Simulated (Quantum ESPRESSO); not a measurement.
Field gradients of NaHF$_{2}$ from PBE PAW (JTH datasets; density from pw.x of a modified build of Quantum ESPRESSO, gradients reconstructed from it by a script), 30 Ha, k-mesh 6×6×7 through Γ:

```
NaF2H
1.0
    2.53409    -2.86167     0.00000
    2.53409     2.86167     0.00000
   -0.51649     0.00000     3.20284
Na H F
1 1 2
Direct
  0.26275   0.73725   0.50000
  0.90168   0.09832   0.00000
  0.12314   0.28348   0.89062
  0.71652   0.87686   0.10938
```
The cell comes from the Materials Project (a computed structure). It is NaHF2 in C2; whether this form has been observed was not checked. Stability against distortions was not tested.

Vzz is the sum of three terms, each taken along its main axis: the smooth valence density, the ions (nucleus and frozen core) with the augmentation charges of all other spheres, and the all-electron minus smooth density in the atom's own sphere. The split hangs on the datasets.  Cores are frozen. Against all-electron runs on small test molecules, this scheme's |Vzz| missed by −3 to +1 % on H, −6 to +4 % (−29 % in KF) on F. Na had no test against all-electron runs.

```
site            smooth valence density  ions and other spheres  own sphere  Vzz (a.u.)
--------------  ----------------------  ----------------------  ----------  ----------
Na (atom 1)                      0.047                  -0.044  (withheld)  (withheld)
H (atom 2)                      -2.084                   2.161  (withheld)  (withheld)
F (atoms 3, 4)                  -0.059                   0.256  (withheld)  (withheld)
```

Problem. What belongs in the gaps?

Solution. 
- Na (atom 1), own sphere: 0.037
- Na (atom 1), Vzz (a.u.): 0.039
- H (atom 2), own sphere: -0.007
- H (atom 2), Vzz (a.u.): 0.070
- F (atoms 3, 4), own sphere: 0.916
- F (atoms 3, 4), Vzz (a.u.): 1.113
